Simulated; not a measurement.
Trial structures of BiTeBr

BiTeBr was placed in 6 structures, taken from a database of computed structures, borrowed from other compounds or built from prototypes, and relaxed with PBEsol and then r2SCAN+rVV10 in a plane-wave code, symmetry kept. Energies are static, from a final single point; gaps are the least over its mesh and special points. Computed values for non-magnetic cells; some structures come from databases, others from prototypes and may be hypothetical.

```csv
start,ends in,volume (Å³/atom),"energy, r2SCAN+rVV10 (meV/atom)","gap, r2SCAN+rVV10 (eV)",shaken (PBEsol)
LiBeP type (No. 129),P4/nmm,36.75,189,0.77,returns (6 atoms)
database cell P3m1 (3 atoms),P3m1,35.03,0,1.43,returns (6 atoms)
CaClF type (No. 129),P4/nmm,29.34,237,0.69,falls 189 meV
YOF type (No. 166),R-3m,33.90,217,0.71,falls 157 meV
AlClO type (No. 59),Pmmn,37.14,133,0.61,returns (6 atoms)
NaBeAs type (No. 194),P6_3/mmc,28.87,768,metal,falls 506 meV
```
Energies count from the lowest cell; the last column tells what a randomly displaced small cell does when relaxed without symmetry, which tests only the distortions that fit it.

Of the symmetric cells the lowest is the one started from database cell P3m1 (3 atoms), which ends in P3m1 (No. 156), 133 meV an atom below the next (AlClO type (No. 59)). Other structures, not tried here, could lie lower.

The falls are PBEsol's, in meV an atom on the shaken cell's own mesh; a cell that falls isn't a minimum, and its place in the table may change once it distorts.

The cells in order of energy (the first three):
- database cell P3m1 (3 atoms): P3m1, 35.03 Å³ an atom. Around Bi lie 3 Te at 3.02 Å and 3 Br at 3.10 Å; around Te lie 3 Bi at 3.02 Å; around Br lie 3 Bi at 3.10 Å.
- AlClO type (No. 59): Pmmn, 37.14 Å³ an atom. Bi is surrounded by 2 Te at 2.87 Å and 4 Br at 2.99–3.46 Å; Te is surrounded by 2 Bi at 2.87 Å; Br is surrounded by 4 Bi at 2.99–3.46 Å.
- LiBeP type (No. 129): P4/nmm, 36.75 Å³ an atom. Bi has 1 Br at 2.68 Å and 4 Te at 3.12 Å; Te has 4 Bi at 3.12 Å; Br has 1 Bi at 2.68 Å.

The lowest symmetric cell:
```
Bi Te Br
1.0
     4.28423    0.00000    0.00000
    -2.14211    3.71025    0.00000
     0.00000    0.00000    6.61084
Bi Te Br
1 1 1
Direct
  0.00000 0.00000 0.00710
  0.33333 0.66667 0.26938
  0.66667 0.33333 0.72352
```

Spin-orbit coupling is left out; in compounds of Pb, Bi, Tl or Hg it can lower a gap by up to about 1 eV, split its edges or invert the bands.

Wall times with 3 to 6 atoms in the input: r2SCAN+rVV10 single point (6 runs), 15 to 43 s each; r2SCAN+rVV10 relaxation (6 runs), 34 s to 2.8 min each; PBEsol relaxation (12 runs), 9.6 s to 13 min each. They ran on 2 threads of various Arm Neoverse and Intel Xeon processors. Launch command: `dft run input.yaml --threads 2 --pin off --max-ram 2211MiB --backend cpu --events-out ev --progress --plain --runs-dir out`. The times give a sense of scale, and aren't a controlled comparison. The hosts were shared, and the program was a development build.
